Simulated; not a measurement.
ZnCu:
```xyz
4
Lattice="0.0000 2.9223 2.9223 2.9223 0.0000 2.9223 2.9223 2.9223 0.0000" Properties=species:S:1:pos:R:3 pbc="T T T"
Cu     0.0000     0.0000     0.0000
Cu     1.4611     1.4611     1.4611
Zn     2.9223     2.9223     2.9223
Zn     4.3834     4.3834     4.3834
```

Relaxed with r²SCAN.

**Question.** Map the valence electron density (e/Å³), cut off at 5 on the plane through (0.000, 0.000, 0.000) spanned by u = [1, 0, 0] and v = [-1, 1, 1] in lattice vectors, from r²SCAN (plane waves, PAW).

**Answer.** x is the fraction of u, y of v (the angle between them is 90°; rows are the nearest grid lines); atoms in the plane: Cu at (0.00, 0.00), Cu at (0.50, 0.25), Zn at (0.00, 0.50), Zn at (0.50, 0.75).
```
|9997100000000000017999|
|9996100000000000016999|
|7521000000000000001257|
|1100000001221000000011|
|0000000025995200000000|
|0000000159999510000000|
|0000000179999710000000|
|0000000139999310000000|
|0000000012442100000000|
|1100000000110000000011|
|9982000000000000002899|
|9993100000000000013999|
|9993100000000000013999|
|9982000000000000002899|
|1100000001221000000011|
|0000000025995200000000|
|0000000169999610000000|
|0000000399999930000000|
|0000000299999920000000|
|0000000149999410000000|
|1100000012443100000011|
|7521000000000000001257|
|9996100000000000016999|
|9997100000000000017999|
```
Scale: ten equal steps from 0.189 (start of '0') to 5.00 (end of '9'), in the order '0123456789'; x runs from 0.000 to 1.00, y from 0.000 (bottom) to 1.00 (top).

The density is the valence pseudo-density with augmentation charge, so density and ELF within about 1 Å of a nucleus are not all-electron values.

Space group Fd-3m. The start of the workflow was typed in or built on a structure type; neither database checked (COD, Materials Project) lists it. It is not the phase usual at ambient conditions (space group No. 221). The r²SCAN relaxation kept the symmetry of its start; whether a distortion lowers the energy is not shown. The run is not spin-polarised.

Potentials: the earlier of the program's two PAW sets. The files were generated under PBE; for other functionals the program regenerates the frozen cores, and for LDA and PBEsol the local potential too.
